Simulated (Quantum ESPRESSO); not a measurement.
**Band energies of BN monolayer at -3 % biaxial strain**

```
CELL_PARAMETERS angstrom
      2.42993     0.00000     0.00000
     -1.21496     2.10438     0.00000
      0.00000     0.00000    13.00000
ATOMIC_POSITIONS crystal
  B  0.00000 0.00000 0.00000
  N  0.33333 0.66667 0.00000
```

PBEsol (Quantum ESPRESSO, PseudoDojo norm-conserving, 84 Ry, without SOC); path ΓMKΓ; energies in eV from the valence-band maximum.

| k (1/Å) | point | band 1 | band 2 | band 3 | band 4 | band 5 | band 6 | band 7 |
|---|---|---|---|---|---|---|---|---|
| 0.00 | Γ | -18.16 | -5.78 | -1.20 | -1.20 | 4.78 | 5.91 | 8.06 |
| 0.11 |  | -18.14 | -5.74 | -1.31 | -1.26 | 4.83 | 5.95 | 8.10 |
| 0.32 |  | -17.93 | -5.46 | -2.14 | -1.66 | 5.18 | 6.28 | 8.45 |
| 0.43 |  | -17.75 | -5.21 | -2.78 | -1.96 | 5.48 | 6.56 | 8.75 |
| 0.64 |  | -17.24 | -4.52 | -4.32 | -2.65 | 6.31 | 7.32 | 9.56 |
| 0.85 |  | -16.57 | -5.99 | -3.59 | -3.30 | 7.45 | 7.97 | 9.59 |
| 0.96 |  | -16.19 | -6.81 | -3.59 | -3.07 | 7.65 | 8.13 | 9.80 |
| 1.17 |  | -15.42 | -8.24 | -4.02 | -1.98 | 6.23 | 9.59 | 11.22 |
| 1.28 |  | -15.08 | -8.78 | -4.16 | -1.49 | 5.57 | 10.23 | 11.75 |
| 1.49 | M | -14.76 | -9.28 | -4.28 | -1.01 | 4.94 | 10.69 | 13.00 |
| 1.71 |  | -14.69 | -9.20 | -4.68 | -0.90 | 4.97 | 11.22 | 13.15 |
| 1.82 |  | -14.60 | -9.11 | -5.12 | -0.77 | 5.00 | 11.80 | 13.34 |
| 2.03 |  | -14.35 | -8.84 | -6.21 | -0.41 | 5.02 | 13.07 | 13.30 |
| 2.14 |  | -14.23 | -8.68 | -6.73 | -0.22 | 4.98 | 12.95 | 13.57 |
| 2.35 | K | -14.09 | -8.50 | -7.25 | 0.00 | 4.88 | 12.62 | 14.14 |
| 2.55 |  | -14.25 | -8.48 | -6.92 | -0.26 | 5.09 | 12.78 | 13.11 |
| 2.64 |  | -14.46 | -8.35 | -6.61 | -0.59 | 5.39 | 12.21 | 12.75 |
| 2.83 |  | -15.08 | -7.75 | -5.84 | -1.51 | 6.31 | 10.45 | 11.69 |
| 2.93 |  | -15.45 | -7.30 | -5.41 | -2.03 | 6.87 | 9.64 | 10.98 |
| 3.12 |  | -16.18 | -6.22 | -4.49 | -3.06 | 7.91 | 8.18 | 9.83 |
| 3.31 |  | -16.85 | -4.97 | -3.99 | -3.54 | 6.98 | 7.83 | 9.90 |
| 3.41 |  | -17.15 | -4.40 | -4.32 | -3.08 | 6.47 | 7.44 | 9.74 |
| 3.60 |  | -17.64 | -5.06 | -3.04 | -2.24 | 5.65 | 6.72 | 8.93 |
| 3.70 |  | -17.83 | -5.32 | -2.46 | -1.88 | 5.34 | 6.43 | 8.62 |
| 3.89 |  | -18.08 | -5.66 | -1.55 | -1.38 | 4.93 | 6.04 | 8.20 |
| 4.08 | Γ | -18.16 | -5.78 | -1.20 | -1.20 | 4.78 | 5.91 | 8.06 |

The PBEsol gap is indirect, 4.78 eV, from K to Γ; the smallest direct gap is 4.88 eV. The valence-band maximum lies 5.76 eV below the vacuum level.

Geometry strained from the cell relaxed with PBEsol, atoms relaxed again.
